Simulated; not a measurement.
YGe₂P₄:
```yaml
crystal:
  lattice:
    - [3.76843, 0.00000, 0.00000]
    - [-1.88422, 3.26356, 0.00000]
    - [0.00000, 0.00000, 46.00000]
  atoms:
    - { symbol: P, position: [0.33333, 0.66667, 0.39101] }
    - { symbol: Ge, position: [0.66667, 0.33333, 0.41329] }
    - { symbol: P, position: [0.66667, 0.33333, 0.46343] }
    - { symbol: Y, position: [0.00000, 0.00000, 0.50000] }
    - { symbol: P, position: [0.33333, 0.66667, 0.53657] }
    - { symbol: Ge, position: [0.33333, 0.66667, 0.58671] }
    - { symbol: P, position: [0.66667, 0.33333, 0.60899] }
```
Free-standing layer in the xy plane with vacuum along z and no interaction between images.

Relaxed with PBE.

Question: All from PBE in a plane-wave PAW code, unless another level is named. Give the electronic character.

Answer: metallic.

Question: What about the work function?

Answer: 5.45 eV.

Question: What about the gap with spin–orbit coupling?

Answer: none.

Space group P-3m1 (MA2Z4 (octahedral core, outer Z over the far inner Z)-type). The layer was typed in or built on a layer type; whether it exists free-standing was not checked. The PBE relaxation kept the symmetry of its start; its stability against distortions is not shown here. The workflow began spin-polarised and lost its moments. The cell computed holds one yttrium atom, so no antiferromagnetic order between yttrium atoms was within reach. Spin–orbit coupling is left out wherever it is not named.

Potentials: the later of the program's two PAW sets.
